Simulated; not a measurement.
Write an input for a single-point calculation of AcAs with PBEsol (scalar-relativistic), a cutoff of 600 eV (density cutoff 5 times that), a Γ-centred 4×4×4 mesh and Gaussian smearing of 0.05 eV, without spin polarisation. Forces, stress and eigenvalues are wanted. The structure:
```
CELL_PARAMETERS angstrom
0.0000000000 3.7123115573 3.7123115573
3.7123115573 0.0000000000 3.7123115573
3.7123115573 3.7123115573 0.0000000000
ATOMIC_POSITIONS crystal
Ac 0.0000000000 0.0000000000 0.0000000000
As 0.2500000000 0.2500000000 0.2500000000
```

```yaml
crystal:
  lattice:
    - [0.0, 3.7123115573, 3.7123115573]
    - [3.7123115573, 0.0, 3.7123115573]
    - [3.7123115573, 3.7123115573, 0.0]
  atoms:
    - { symbol: Ac, position: [0.0, 0.0, 0.0] }
    - { symbol: As, position: [0.25, 0.25, 0.25] }
basis:
  ecutwfc: 600
  ecutrho_ratio: 5
kpoints:
  mp_grid: { grid: [4, 4, 4] }
hamiltonian:
  xc: pbesol
scf:
  occupations: { method: gaussian, width: 0.05 }
output:
  forces: true
  stress: true
  eigenvalues: true
```

Launched as:
```sh
dft run input.yaml --threads 4 --pin off --max-ram 4096MiB --backend cpu --events-out ev --progress --plain --runs-dir out
```

Run as written, it has 36 valence electrons, 3479 plane waves at Γ, 24 symmetry operations and 8 irreducible k-points; it took 7 SCF iterations in all. 

The cell came from substitution into a structure type; whether the compound takes it is for experiment to say.

The PBEsol single point behind this (2 atoms in its input) took 2.5 s (wall time) on 4 threads (processor not recorded). The program was a development build.
